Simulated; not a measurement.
Nb3Ir (Cu3Au type), relaxed with PBE (plane waves, PAW): a = b = c = 4.1017 Å, α = β = γ = 90.00°.

- ΔH_f (eV/atom) = -0.12
- B₀ by P(V) fit (GPa) = 205

### Question
The same phase is relaxed and computed with PBEsol in the same code. What are the cell and these values now?

### Answer
a = b = c = 4.0567 Å, α = β = γ = 90.00°.

- ΔH_f (eV/atom): -0.11
- B₀ by P(V) fit (GPa): 222

Constructed cells (a structure type filled with these elements, in neither database checked): Nb3Ir, Cu3Au type. Unstable at this level: Nb3Ir, Cu3Au type with PBEsol. All cells were relaxed under the symmetry of their starts (and spin orders); stability against distortions was not tested throughout. Named crystals with no word on spin ran without spin polarisation. Scalar-relativistic: spin–orbit coupling is off unless named, which matters more the heavier the elements.

Potentials: the earlier of the program's two PAW sets. The files were generated under PBE; for other functionals the program regenerates the frozen cores, and for LDA and PBEsol the local potential too.

The program is a plane-wave DFT code.

Formation energies count from the lowest solids of the elements computed at the same level, not from gases.
